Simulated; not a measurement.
# Fitting the PBEsol energy curve of LaTe

```cif
data_structure
_symmetry_space_group_name_H-M 'Fm-3m'
_symmetry_Int_Tables_number 225
_cell_length_a 6.4360
_cell_length_b 6.4360
_cell_length_c 6.4360
_cell_angle_alpha 90.000
_cell_angle_beta 90.000
_cell_angle_gamma 90.000
_cell_volume 266.59
loop_
_atom_site_label
_atom_site_type_symbol
_atom_site_symmetry_multiplicity
_atom_site_Wyckoff_symbol
_atom_site_fract_x
_atom_site_fract_y
_atom_site_fract_z
_atom_site_occupancy
La1 La 4 a 0.00000 0.00000 0.00000 1
Te1 Te 4 b 0.50000 0.00000 0.00000 1
```

The cell was scaled at fixed shape and fractions and run with an electronic-structure code, built-in PAW, cutoff 420 eV; PBEsol, k mesh 7 × 7 × 7 on the cell of 2 atoms, fermi-dirac occupations of 0.05 eV, no spin polarisation, no spin-orbit coupling. The potentials were made for PBE. Energies are those that the program minimises, any entropy of the smearing included. For a metal such a mesh isn't converged to the digits shown.

```tsv
V (Å³/atom)	energy over the lowest row (meV/atom)
31.3246	11.03
31.9911	?
32.6576	0.00
33.3241	2.63
33.9906	9.93
34.6570	21.39
35.3235	36.56
```

**Question.** Fit the third-order Birch-Murnaghan form, give V0, B0 and B′, and predict the energy left open.

**Answer.** With y = (V0/V)^(2/3), E = E0 + (9 V0 B0/16) [(y - 1)³ B′ + (y - 1)² (6 - 4y)]. Least squares through the rows shown give V0 = 32.6420 Å³/atom, E0 = 0.00 meV, B0 = 61.60 GPa (1 eV/Å³ = 160.218 GPa) and B′ = 4.58, with a largest miss of 0.01 meV. At V = 31.9911 the form with these constants gives 2.59 meV; the run gave 2.59 meV an atom. Other set-ups at this level, from all their volumes (Å³/atom, GPa): unnamed code, all-electron LAPW, scalar-relativistic: V0 32.655, B0 61.54.

Run times: of two timed runs behind this (PBEsol equation of state; inputs of 2 atoms), the shorter took 8.8 s of wall time and the longer 29 s, on 2 threads of Arm Neoverse V1 or Arm Neoverse V2. The hosts were shared with other jobs. The program was a development build.
